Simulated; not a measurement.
Si₆Sn: a first pass over candidate cells

These are results of DFT PBE, scalar-relativistic, plane waves, PAW, not measurements. The screen uses 420 eV, coarse Γ-centred meshes (up to 0.6 Å⁻¹ on the start cell), Gaussian smearing of 0.2 eV, tolerances of 0.08 eV/Å and 0.8 GPa and 16 steps at most, with the symmetry of each start kept. No spin polarisation. Energies are free energies per atom, good to about 0.1 eV/atom between metallic cells, end volumes are rough, and groups of ends are read at 0.1 Å.

The candidates are structure types from databases with the species swapped, cells proposed by chemical analogy and random cells on Wyckoff sites, with guessed sizes.

```
 #                    made from                     sites  V start (Å³/atom)
 1          random sites (Immm)  Si 4j, 4h, 2a, 2b; Sn 2d               19.3
 2         random sites (P-6m2)      Si 2g, 2i, 2h; Sn 1f               19.5
 3        random sites (P6/mmm)              Si 6l; Sn 1a               17.7
 4         random sites (Im-3m)             Si 12e; Sn 2a               18.5
 5            random sites (R3)          Si 9b, 9b; Sn 3a               20.8
 6        random sites (I4/mmm)          Si 8h, 4e; Sn 2b               19.3
 7            ErB6 cell (Pm-3m)              Si 6f; Sn 1a               16.6
 8  proposed by analogy (Im-3m)             Si 12d; Sn 2a               20.1
 9          random sites (Pmmm)          Si 4z, 2q; Sn 1c               20.7
10          random sites (Immm)          Si 4f, 8k; Sn 2a               16.7
11           Zn6Mo cell (Fm-3m)             Si 24d; Sn 4a               17.8
12           SmC6 cell (P6/mmm)              Si 6k; Sn 1a               13.8
13         random sites (P-3m1)      Si 2d, 3e, 1b; Sn 1a               20.3
14          random sites (Cmmm)          Si 8n, 4g; Sn 2b               20.3
15            CeB6 cell (Pm-3m)              Si 6e; Sn 1b               15.7
16          random sites (Fmmm)         Si 16j, 8h; Sn 4a               20.0
17         random sites (F-43m)     Si 16e, 4c, 4d; Sn 4b               18.3
18         random sites (Fm-3m)             Si 24d; Sn 4b               17.5
19         random sites (P-6m2)      Si 2g, 3k, 1d; Sn 1f               16.5
20          random sites (Im-3)             Si 12e; Sn 2a               20.8
21          random sites (P4mm)          Si 4d, 2c; Sn 1b               16.4
22   proposed by analogy (Cmcm)      Si 8f, 8f, 8f; Sn 4c               19.0
23        random sites (P4/mmm)      Si 4n, 1d, 1c; Sn 1b               19.8
24           TcF6 cell (I4/mmm)          Si 8i, 4e; Sn 2a               22.7
25          random sites (I4mm)      Si 8c, 2a, 2a; Sn 2a               19.9
26          random sites (Cmmm)          Si 8q, 4g; Sn 2c               19.7
27   proposed by analogy (P6/m)              Si 6j; Sn 1a               16.1
28          random sites (Pm-3)              Si 6g; Sn 1b               18.8
29         random sites (P-3m1)              Si 6i; Sn 1b               20.1
30          random sites (P6mm)              Si 6e; Sn 1a               17.2
31         random sites (Fm-3m)             Si 24e; Sn 4a               19.4
32        random sites (P4/mmm)          Si 4k, 2g; Sn 1c               18.6
33          random sites (P3m1)  Si 1c, 3d, 1c, 1c; Sn 1a               17.0
34            Ti6O cell (P-31m)              Si 6k; Sn 1a               19.4
35          random sites (C2/m)      Si 4e, 4h, 4f; Sn 2b               18.1
```

**Question.** Which candidates end lowest after the short relaxation, and how do the others rank?

**Answer.** The lowest end has space group Cmcm (No. 63) and 19.4 Å³/atom; only candidate 22 reaches it. The lowest start before relaxing, candidate 22, is that one.

```
 #  E start (eV/atom)  E end (eV/atom)  end group  V end (Å³/atom)       finished  same end as
22               0.04             0.00       Cmcm             19.4            yes            -
 8               0.13             0.11      Im-3m             21.4            yes            -
20               0.46             0.11      Im-3m             21.4            yes            8
27               0.29             0.14       P6/m             17.1            yes            -
34               1.63             0.15     P6/mmm             17.6            yes            -
35               0.61             0.20       C2/m             17.8            yes            -
10               0.38             0.23       Immm             18.0            yes           35
32               3.74             0.26     P4/mmm             20.5            yes            -
26               4.32             0.27       Cmmm             19.8  stopped early            -
16               3.43             0.29       Fmmm             21.7            yes            -
25               1.85             0.30       I4mm             21.1            yes            -
21               6.76             0.32       P4mm             21.5            yes            -
29               3.69             0.32      P-3m1             23.3            yes            -
 2               1.52             0.34     P6/mmm             20.2            yes            -
12              11.41             0.39     P6/mmm             25.6            yes            -
31               1.00             0.40      Fm-3m             28.5            yes            -
 6               3.26             0.40     I4/mmm             28.7            yes           31
 5               2.66             0.40        R3m             26.6  stopped early            -
14               1.77             0.43       Cmmm             23.8            yes            -
11               0.45             0.45      Fm-3m             18.4            yes            -
18               0.46             0.45      Fm-3m             18.5            yes           11
30               2.97             0.47     P6/mmm             21.7            yes            -
13               3.59             0.53      P-3m1             19.7            yes            -
28               2.41             0.60       Pm-3             19.0            yes            -
 3               8.12             0.63     P6/mmm             24.4  stopped early            -
33               3.73             0.63       P3m1             26.9            yes            -
19               8.36             0.63      P-6m2             34.6            yes            -
17               1.20             0.64      F-43m             22.2            yes            -
15               2.68             0.78      Pm-3m             27.2            yes            -
 7               2.40             0.83      Pm-3m             29.5            yes            -
 1               1.93             0.92       Immm             25.4            yes            -
 9               7.34             1.03       Pmmm             40.2            yes            -
23               5.98             1.18     P4/mmm             29.5            yes            -
24               4.21             1.35      Im-3m             30.1            yes            -
 4               2.96             1.35      Im-3m             29.8            yes           24
```

Energies count from the lowest end; groups are read at 0.1 Å. Cells stopped early, at the step cap or the time limit, are upper bounds. Ends are matched loosely, so a merged end can be a slightly distorted copy, and ends listed apart can be strained forms of one structure.

The runs shown took about 47 CPU minutes on AMD EPYC (Zen 3), a shared host. Some candidate types were left out of the draw beforehand, so a known form may be missing.
